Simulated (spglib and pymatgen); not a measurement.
Simulated powder pattern, Fe Kα, λ = 1.93735 Å (kinematic, ideal powder, no thermal factors, no anomalous dispersion; the 14 strongest lines at most, above 1 %, up to 2θ = 90°):

| 2θ (°) | I/Imax (%) |
|---|---|
| 16.45 | 80 |
| 33.25 | 5.1 |
| 39.35 | 44 |
| 42.91 | 11 |
| 47.06 | 100 |
| 50.83 | 2.8 |
| 58.84 | 60 |
| 69.81 | 11 |
| 71.34 | 32 |
| 73.80 | 9.3 |
| 81.01 | 2.7 |
| 83.20 | 11 |
| 84.65 | 5.2 |
| 89.94 | 18 |

Question: Pick the candidate that matches the pattern.
A) PtSe2, P-3m1 (No. 164), a = b = 3.7173 Å, c = 5.8201 Å, α = β = 90.00°, γ = 120.00°
B) MoSe2, P6₃/mmc (No. 194), a = b = 3.3223 Å, c = 13.5430 Å, α = β = 90.00°, γ = 120.00°
C) MgSe, Fm-3m (No. 225), a = b = c = 5.4675 Å, α = β = γ = 90.00°
D) ZnSe, F-43m (No. 216), a = b = c = 5.6649 Å, α = β = γ = 90.00°

Answer: B, MoSe2, P6₃/mmc (No. 194), a = b = 3.3223 Å, c = 13.5430 Å, α = β = 90.00°, γ = 120.00°

Other candidates: MgSe, DFT-relaxed, Materials Project mp-10760; PtSe2, DFT-relaxed, Materials Project mp-1115; ZnSe, DFT-relaxed, Materials Project mp-1190.

Coordinates from mp-1634 of the Materials Project (computed, not measured). By spglib and pymatgen, symprec 0.01 Å.
